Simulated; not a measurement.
GaP (zinc blende), relaxed and computed with several functionals (plane waves, PAW). Much of their spread follows the volume that each gives.

```json
[
 {"functional": "LDA", "V (Å³/atom)": "19.59", "B₀ by P(V) fit (GPa)": "90.0"},
 {"functional": "HSE06", "V (Å³/atom)": "20.40", "B₀ by P(V) fit (GPa)": "87.7"},
 {"functional": "r²SCAN", "V (Å³/atom)": "20.25", "B₀ by P(V) fit (GPa)": "?"},
 {"functional": "PBE", "V (Å³/atom)": "20.87", "B₀ by P(V) fit (GPa)": "76.6"}
]
```

Task: Fit a straight line to ln B₀ against ln V and predict the withheld value.

Result: Least squares on the 3 shown rows: ln B₀ = -2.32 × ln V + (11.420), with a scatter of 3.7 %. For r²SCAN this gives 84.9. The run itself gave 87.6, a miss of 3.1 % of that.

All cells were relaxed under the symmetry of their starts (and spin orders); stability against distortions was not tested throughout. Scalar-relativistic: spin–orbit coupling is off unless named, which matters more the heavier the elements.

Potentials: the earlier of the program's two PAW sets. The files were generated under PBE; for other functionals the program regenerates the frozen cores, and for LDA and PBEsol the local potential too.

The program is a plane-wave DFT code.
